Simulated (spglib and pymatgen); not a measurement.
Film: MnPd, Pm-3m (No. 221), a = b = c = 3.1101 Å, α = β = γ = 90.00°.

Substrate: Ge, Fd-3m, origin choice 1 (No. 227), a = b = c = 5.6749 Å, α = β = γ = 90.00°; face (111).

Question: How well do low-index faces of MnPd match Ge (111)? Give a small common cell within about 3 % in length and 1 % in angle.

Answer: This is not unique; one that fits is lattice matching after Zur and McGill, cells up to 250 Å², about 3 % in length and 1 % in angle, strain as put on the film; geometry alone, chemistry at the interface ignored.

| film face | film meshes | substrate meshes | area (Å²) | side 1 (Å) | side 2 (Å) | angle (°) | strain 1 (%) | strain 2 (%) |
|---|---|---|---|---|---|---|---|---|
| (001) | 20 | 14 | 195.2 | 6.95 | 28.09 | 90.0 | -0.1 | +1.0 |
| (110) | none | – | – | – | – | – | – | – |
| (111) | 13 | 16 | 223.1 | 16.05 | 16.05 | 60.0 | +1.2 | +1.2 |
| (211) | 9 | 16 | 223.1 | 10.62 | 21.23 | 81.8 | +2.9 | +1.8 |

Ge: The structure is the DFT-relaxed one (GGA, GGA+U or r2SCAN) of Materials Project entry mp-32.

Coordinates from mp-1902 of the Materials Project (computed, not measured). By spglib and pymatgen, symprec 0.01 Å.
